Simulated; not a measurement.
RbCrF₆ in space group R-3 (No. 148; Rb on 3a, Cr on 3b, F on 18f) under volume change, plane-wave PAW r²SCAN, shape and atoms relaxed at each volume.

```tsv
V (Å³/atom)	E − E(relaxed) (meV/atom)	P (GPa)	gap on the k-mesh (eV)
13.606	8.7	2.37	0.49
14.055	3.5	1.36	0.51
14.503	0.8	0.57	0.53
14.952	0.0	-0.01	0.55
15.400	0.7	-0.47	0.56
15.849	2.5	-0.79	0.58
16.297	5.2	-1.05	0.59
```

Problem. What does a third-order Birch–Murnaghan fit give for V₀, B₀ and B′?

Solution. V₀ = 14.94 Å³/atom, B₀ = 17.4 GPa, B′ = 8.3.

Problem. How does the gap respond to pressure near equilibrium?

Solution. dE_g/d ln V ≈ 0.6 eV, so dE_g/dP = −(dE_g/d ln V)/B₀ ≈ -32 meV/GPa (for the gap sampled on this mesh).

The workflow started from a Materials Project entry (that database holds measured and hypothetical structures alike); the Crystallography Open Database copy checked does not list it. Whether it is the stable phase at ambient conditions was not checked. Symmetry was held in the r²SCAN relaxation; whether a distortion lowers the energy is not shown. The final state is ferromagnetic, the only order run, not a proven ground state. The cell computed holds one magnetic atom, so no antiferromagnetic order was within reach. Other orbital occupations within this spin state were not tried. No Hubbard U is applied. Spin–orbit coupling is left out wherever it is not named.

Potentials: the later of the program's two PAW sets.
